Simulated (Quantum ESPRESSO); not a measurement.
Electric field gradients in KLaF4 (changed cell)

```
KLaF4
1.0
    4.03273     0.00000     0.00000
    0.00000     4.03273     0.00000
    0.00000     0.00000     6.27662
K La F
1 1 4
Cartesian
  0.00000   0.00000   0.00000
  2.01636   2.01636   3.13831
  2.01636   0.00000   4.49702
  2.01636   0.00000   1.77961
  0.00000   2.01636   4.49702
  0.00000   2.01636   1.77961
```
The cell was made here from a computed Materials Project entry: strained by +2 % along the unique axis and by -1 % across it, atoms relaxed (PBE without dispersion, pw.x of a modified build of Quantum ESPRESSO, symmetry kept). The parent is KLaF4 in P4/mmm; whether this form has been observed was not checked. Stability against distortions was not tested. The run has no spin polarisation.

Computed: field gradients by the PAW reconstruction of the field gradient on a scalar-relativistic PBE ground state (Quantum ESPRESSO, JTH datasets), 30 Ha, k-mesh 6×6×4 through Γ.

```tsv
site	site symmetry	Vzz (10²¹ V/m²)	η_Q	∣C_Q∣ (MHz)
K (atom 1)	4/mmm	-2.17	0.00	3.07 (³⁹K)
La (atom 2)	4/mmm	3.99	0.00	19.3 (¹³⁹La)
F (atoms 3, 4, 5, 6)	2mm	-2.25	0.61	–
```

Quadrupole moments taken as inputs (sizes, barn, from the tables of PySCF and pymatgen): ³⁹K 0.0585, ¹³⁹La 0.2.

Principal values are ordered |Vxx| ≤ |Vyy| ≤ |Vzz|, η = (Vxx − Vyy)/Vzz, and C_Q = eQVzz/h is given by its size. Cores are frozen. Against all-electron runs on small test molecules, this scheme's |Vzz| missed by +10 % on K, −6 to +4 % (−29 % in KF) on F. La had no test against all-electron runs. Spin–orbit coupling is left out, a limit on La.
